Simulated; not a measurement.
Each is relaxed and computed with an electronic-structure code at the r²SCAN level (PAW). Which is the only one with a gap?
(A) GaP, rock salt
(B) PNO, I2_12_12_1 (P on 4c, N on 4a, O on 4b)
(C) InP, NiAs type
(D) NbP, CsCl type

B, PNO, I2_12_12_1 (P on 4c, N on 4a, O on 4b). PNO: gap 5.80 eV (indirect); NbP: metal; InP: metal; GaP: metal. Constructed cells (a structure type filled with these elements, in neither database checked): NbP, CsCl type. Typed or built starts, not in the databases checked: InP, NiAs type; GaP, rock salt. Not the usual ambient phase: InP, NiAs type; GaP, rock salt. Standing as an ambient phase not checked: PNO, I2_12_12_1 (P on 4c, N on 4a, O on 4b). All cells were relaxed under the symmetry of their starts (and spin orders); stability against distortions was not tested throughout. Rows with no word on spin ran without spin polarisation. Scalar-relativistic: spin–orbit coupling is off unless named, which matters more the heavier the elements.

Potentials: the earlier of the program's two PAW sets. The files were generated under PBE; for other functionals the program regenerates the frozen cores, and for LDA and PBEsol the local potential too.
